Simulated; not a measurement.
C (P6_3/mmc), relaxed with r²SCAN (plane waves, PAW): a = b = 2.5123 Å, c = 12.3918 Å, α = β = 90.00°, γ = 120.00°.

- gap (eV) = 4.66
- B₀ by P(V) fit (GPa) = 450
- electron conductivity mass (mₑ) = 0.45

### Question
The same phase is relaxed and computed with PBE in the same code. What are the cell and these values now?

### Answer
a = b = 2.5205 Å, c = 12.4290 Å, α = β = 90.00°, γ = 120.00°.

- gap (eV) = 4.42
- B₀ by P(V) fit (GPa) = 433
- electron conductivity mass (mₑ) = 0.47

Not the usual ambient phase: C, P6_3/mmc (C on 4f, C on 4f, C on 4e). All cells were relaxed under the symmetry of their starts (and spin orders); stability against distortions was not tested throughout.

Potentials: the earlier of the program's two PAW sets. The files were generated under PBE; for other functionals the program regenerates the frozen cores, and for LDA and PBEsol the local potential too.

The program is a plane-wave DFT code.
